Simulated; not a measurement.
Crystals of one structure type (bcc (W type)) and one family of elements, relaxed and computed with r²SCAN in a plane-wave PAW code.

| crystal | V (Å³/atom) | K_Hill (GPa) |
|---|---|---|
| Na | 37.67 | 7.7 |
| K | 76.39 | ? |
| Rb | 94.93 | 2.6 |
| Cs | 123.11 | 1.8 |

### Question
Fit a straight line to ln K against ln V and predict the withheld value.

### Answer
Least squares on the 3 shown rows: ln K = -1.21 × ln V + (6.436), with a scatter of 2 %. For K this gives 3.3. The run itself gave 3.5 GPa, close to the line though outside its scatter. With two parameters fitted to three points, that scatter says little about how well the line predicts, so the difference doesn't single out potassium as unusual.

All cells were relaxed under the symmetry of their starts (and spin orders); stability against distortions was not tested throughout. Spin–orbit coupling is left out wherever it is not named.

Potentials: the later of the program's two PAW sets.
